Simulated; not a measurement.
**Ba2TiO4, before and after**

The cell of Ba2TiO4 is invented: random cell by space group and Wyckoff sites (P6/mmm, No. 191). Its size is a rough estimate.

start:

Space group P6/mmm (No. 191). a = 4.989 Å, b = 4.989 Å, c = 6.142 Å, α = 90.00°, β = 90.00°, γ = 120.00°
```tsv
atom	site	symmetry	x	y	z
Ba	2c	-6m2	0.3333	0.6667	0.0000
Ti	1a	6/mmm	0.0000	0.0000	0.0000
O	4h	3m.	0.3333	0.6667	0.5807
```

Level of theory: DFT PBE, scalar-relativistic, plane waves, PAW. Cutoff 420 eV, Gaussian smearing, Γ-centred meshes. Cell and atoms relax first on a coarse mesh and then on a finer one. In between, the cell is made exact in the group found at 0.06 Å. In metals the finer mesh still leaves noise of several meV/atom or more. The steps can't lower the symmetry of their start. Collinear spin, starting moments Ti 1.0 μB.

end:

Space group P6/mmm (No. 191). a = 7.158 Å, b = 7.158 Å, c = 6.047 Å, α = 90.00°, β = 90.00°, γ = 120.00°
```tsv
atom	site	symmetry	x	y	z
Ba	2c	-6m2	0.3333	0.6667	0.0000
Ti	1a	6/mmm	0.0000	0.0000	0.0000
O	4h	3m.	0.3333	0.6667	0.6117
```

The symmetry stays P6/mmm (No. 191). The volume per atom grows by 102.7 %, from 18.9 to 38.3 Å³. The shortest distance goes from 0.99 Å (O–O) to 1.35 Å (O–O). The ratio c/a of the conventional cell changes by a factor of 0.69. The energy falls by about 1.9 eV/atom (the start's value is from the coarse mesh).

For Ba2TiO4, the volume per atom is 38.33 Å³ and the density is 2.39 g/cm³. The energy over the elements is −0.06 eV/atom. The gap on the 6×6×6 mesh of the 7-atom cell is 0 eV (a metal), the net moment per atom is 0.29 μB and the moment by site is Ti 2.5; O -0.2 (×4) μB.

The zero of energy is the elements' standard structures at the same level (O₂ as a molecule); no fitted shifts are applied.

The last run used collinear spin and Gaussian smearing of 0.10 eV. In such compounds of Ti a zero gap at this level may well be an artefact, since no Hubbard U is applied. Another magnetic order may lie lower. Symmetry constrained the relaxation, so the result can be a saddle point. In all, the 4 runs took 24 min on 1 thread of Arm Neoverse V1, with other jobs on the host. Another cell of Ba2TiO4 relaxed alike but without spin, in P4/mmm (a Materials Project cell), lies 2.83 eV/atom lower, so this cell isn't the stable form at this level. Site moments count only spheres around the atoms; the net moment includes the space between them.
